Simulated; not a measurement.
TiSi₂ (C54 type, space group Fddd)

```yaml
crystal:
  lattice:
    - [0.00000, 4.13234, 4.28268]
    - [2.40310, 0.00000, 4.28268]
    - [2.40310, 4.13234, 0.00000]
  atoms:
    - { symbol: Si, position: [0.66302, 0.33698, 0.66302] }
    - { symbol: Si, position: [0.33698, 0.66302, 0.33698] }
    - { symbol: Si, position: [0.58698, 0.91302, 0.58698] }
    - { symbol: Si, position: [0.91302, 0.58698, 0.91302] }
    - { symbol: Ti, position: [0.00000, 0.00000, 0.00000] }
    - { symbol: Ti, position: [0.25000, 0.25000, 0.25000] }
```

Scan: atom 6 (Ti, nearest neighbour Si at 2.558 Å; its periodic images, 4.8 Å or more away, move with it) is displaced along Cartesian z, direction (0.000, 0.000, 1.000) in Cartesian axes, by s. The other atoms stay.

Calculation: PBE (plane waves to 420 eV, PAW, scalar-relativistic). k mesh 10×10×10 (Γ-centred), Fermi-Dirac smearing 0.05 eV. E stands for the smeared free energy. With partly filled bands, energies and forces of such displacements shift with the k mesh and the smearing. TiSi2 is run without spin polarisation. TiSi2 was relaxed with its symmetry unable to fall. The zero of ΔE is the undisplaced structure.

Successive frames, forces in eV/Å:

```csv
frame,ΔE (meV/cell),F on Si1,F on Si2,F on Si3,F on Si4,F on Ti5,F on Ti6
s = -0.208 Å,316,"(0.690, -0.151, -1.247)","(-0.690, 0.151, -1.247)","(0.013, 0.007, -0.159)","(-0.013, -0.007, -0.159)","(0.000, 0.000, -0.305)","(0.000, 0.000, 3.117)"
s = -0.156 Å,176,"(0.498, -0.081, -0.917)","(-0.498, 0.081, -0.917)","(0.012, 0.002, -0.117)","(-0.012, -0.002, -0.117)","(0.000, 0.000, -0.217)","(0.000, 0.000, 2.286)"
s = -0.104 Å,78,"(0.322, -0.033, -0.604)","(-0.322, 0.033, -0.604)","(0.009, -0.002, -0.077)","(-0.009, 0.002, -0.077)","(0.000, 0.000, -0.140)","(0.000, 0.000, 1.500)"
```

### Question
What are the energy and the forces in the next frame, s = -0.052 Å?

### Answer
ΔE (meV/cell) = 19.

| atom | Fx | Fy | Fz |
|---|---|---|---|
| Si1 | 0.158 | -0.004 | -0.300 |
| Si2 | -0.158 | 0.004 | -0.300 |
| Si3 | 0.005 | -0.004 | -0.038 |
| Si4 | -0.005 | 0.004 | -0.038 |
| Ti5 | 0.000 | 0.000 | -0.068 |
| Ti6 | 0.000 | 0.000 | 0.743 |

(A displaced cell: forces are minus the slopes of the energy, force constants its curvatures, and phonons follow from these.)
